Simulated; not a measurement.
CsPbBr$_{3}$:
```yaml
crystal:
  lattice:
    - [5.99878, 0.00000, 0.00000]
    - [0.00000, 5.99878, 0.00000]
    - [0.00000, 0.00000, 5.99878]
  atoms:
    - { symbol: Cs, position: [0.00000, 0.00000, 0.00000] }
    - { symbol: Pb, position: [0.50000, 0.50000, 0.50000] }
    - { symbol: Br, position: [0.50000, 0.50000, 0.00000] }
    - { symbol: Br, position: [0.00000, 0.50000, 0.50000] }
    - { symbol: Br, position: [0.50000, 0.00000, 0.50000] }
```

Relaxed with PBE.

Question: Give charges and volumes of the independent atoms from Bader basins, plane-wave PAW PBE.

Answer: 

```json
[
 {"atom": "Cs1", "Bader charge (e)": "+0.89", "Bader volume (Å³)": "47.1"},
 {"atom": "Pb2", "Bader charge (e)": "+1.13", "Bader volume (Å³)": "25.4"},
 {"atom": "Br3", "Bader charge (e)": "-0.67", "Bader volume (Å³)": "45.9"}
]
```

Space group Pm-3m (cubic perovskite). This is a known high-temperature phase of the composition, computed here at zero pressure and temperature. The cell was relaxed with PBE under the symmetry of its start; of distortions, only those at the zone centre were tested, and one triply degenerate mode there came out slightly imaginary (about 9i cm⁻¹). Scalar-relativistic: spin–orbit coupling is off unless named, which matters more the heavier the elements.

Potentials: the later of the program's two PAW sets.
